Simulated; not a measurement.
Q: CaTiO$_{3}$ in space group Pnma (No. 62; Ca on 4c, Ti on 4b, O on 4c, O on 8d) is relaxed with the unnamed program at the PBEsol level (PAW). What lattice parameters of the conventional cell result?

A: a = 5.438 Å, b = 7.592 Å, c = 5.336 Å.

Q: Give the free coordinates with the occupied sites.

A: In one choice of origin and axes:

| atom | site | symmetry | x | y | z |
|---|---|---|---|---|---|
| Ca | 4c | .m. | 0.4558 | 0.2500 | 0.4905 |
| Ti | 4b | -1 | 0.0000 | 0.0000 | 0.5000 |
| O | 4c | .m. | 0.0201 | 0.2500 | 0.5792 |
| O | 8d | 1 | 0.2093 | 0.0416 | 0.2086 |

Q: Is it a metal or does it have a gap at this level?

A: A gap of 2.43 eV, direct.

The workflow started from a Materials Project entry (that database holds measured and hypothetical structures alike); the Crystallography Open Database files this formula in space group No. 62, but the cells were not matched. Whether it is the stable phase at ambient conditions was not checked. The cell was relaxed with PBEsol under the symmetry of its start; whether a distortion lowers the energy is not shown. No spin polarisation was allowed.

Potentials: the earlier of the program's two PAW sets. The files were generated under PBE; for other functionals the program regenerates the frozen cores, and for LDA and PBEsol the local potential too.
